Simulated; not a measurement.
HgO in space group P3_121 (No. 152; Hg on 3b, O on 3a) under volume change, DFT-PBE with PAW potentials, shape and atoms relaxed at each volume.

| V (Å³/atom) | E − E(relaxed) (meV/atom) | P (GPa) | gap on the k-mesh (eV) |
|---|---|---|---|
| 17.184 | 9.7 | 2.14 | 1.44 |
| 17.751 | 3.9 | 1.20 | 1.52 |
| 18.317 | 0.9 | 0.50 | 1.58 |
| 18.884 | 0.0 | 0.00 | 1.62 |
| 19.450 | 0.7 | -0.38 | 1.67 |
| 20.017 | 2.6 | -0.67 | 1.71 |
| 20.583 | 5.3 | -0.88 | 1.75 |

### Question
What does a third-order Birch–Murnaghan fit give for V₀, B₀ and B′?

### Answer
V₀ = 18.88 Å³/atom, B₀ = 15.1 GPa, B′ = 9.0.

### Question
How does the gap respond to pressure near equilibrium?

### Answer
dE_g/d ln V ≈ 1.6 eV, so dE_g/dP = −(dE_g/d ln V)/B₀ ≈ -110 meV/GPa (for the gap sampled on this mesh).

The workflow started from a Materials Project entry (that database holds measured and hypothetical structures alike); the Crystallography Open Database copy checked does not list it. COD files the formula under space group No. 44, 62, so this cell is another polymorph or a model. Whether it is the stable phase at ambient conditions was not checked. Symmetry was held in the PBE relaxation; whether a distortion lowers the energy is not shown. A crystal of weakly bound chains computed without a dispersion correction: the cell and the soft elastic constants depend strongly on that. Spin–orbit coupling is left out wherever it is not named.

Potentials: the later of the program's two PAW sets.
